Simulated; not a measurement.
Input:

Fe3N:
```
CELL_PARAMETERS angstrom
      4.68012     0.00000     0.00000
     -2.34006     4.05310     0.00000
      0.00000     0.00000     4.29742
ATOMIC_POSITIONS crystal
  Fe 0.67746 0.67746 0.00000
  Fe 0.00000 0.67746 0.50000
  Fe 0.32254 0.00000 0.00000
  Fe 0.32254 0.32254 0.50000
  Fe 0.00000 0.32254 0.00000
  Fe 0.67746 0.00000 0.50000
  N  0.66667 0.33333 0.25000
  N  0.33333 0.66667 0.75000
```
The run is spin-polarised.

This is the r²SCAN-relaxed structure.

Problem. All from the unnamed program at the r²SCAN level (PAW), unless another level is named. Predict the magnetic order.

Solution. ferromagnetic.

Space group P6_322. The first step of the workflow began from a Materials Project structure, measured or hypothetical; the Crystallography Open Database files this formula in space group No. 182, but the cells were not matched. Whether it is the stable phase at ambient conditions was not checked. Symmetry was held in the r²SCAN relaxation; its stability against distortions is not shown here. Magnetic state: ferromagnetic, chosen from 5 collinear starts compared on coarse meshes (ties went to the first, and starts can fall back to one state), not a proven ground state. Other orbital occupations within this spin state were not tried. No Hubbard U is applied. For itinerant 3d metals, meta-GGAs of the SCAN family and hybrids are commonly reported to give too large moments.

Potentials: the later of the program's two PAW sets.
